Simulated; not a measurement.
Ce$_{2}$In in space group P6_3/mmc (No. 194; Ce on 2d, Ce on 2a, In on 2c), PBE (plane waves, PAW), all energies at zero smearing, with the estimated change up to a 700 eV cutoff added, with one set of potentials and settings (totals compare only within such a set). Cell of 6 atoms (4 Ce, 2 In): -37499.464 eV.

| element | reference phase | E (eV/atom) |
|---|---|---|
| Ce | Fm-3m, 1 atoms in the cell | -6575.5970 |
| In | I4/mmm, 1 atoms in the cell | -5597.8481 |

Formation energy per atom, worked out: (-37499.464 − 4×(-6575.5970) − 2×(-5597.8481))/6 = -0.230 eV/atom (-22 kJ per mol of atoms), at 0 K, without zero-point energy or fitted corrections.

The workflow started from a Materials Project entry (that database holds measured and hypothetical structures alike); the Crystallography Open Database copy checked does not list it. The structure is of the ordered Ni$_{2}$In type. Whether it is the stable phase at ambient conditions was not checked. The cell was relaxed with PBE under the symmetry of its start; whether a distortion lowers the energy is not shown. The final state is ferromagnetic, chosen from 3 collinear starts compared on coarse meshes (ties went to the first, and starts can fall back to one state), not a proven ground state. Caveat: open 4f shells can settle in a state that is not the lowest. No Hubbard U is applied. The references are the lowest solids computed at this level, not always the standard phases; fcc Ce was run without spin polarisation and relaxed to a small volume (26.5 Å³ per atom), like α-Ce rather than the γ-Ce of ambient conditions. Scalar-relativistic: spin–orbit coupling is off unless named, which matters more the heavier the elements.

Potentials: the later of the program's two PAW sets.
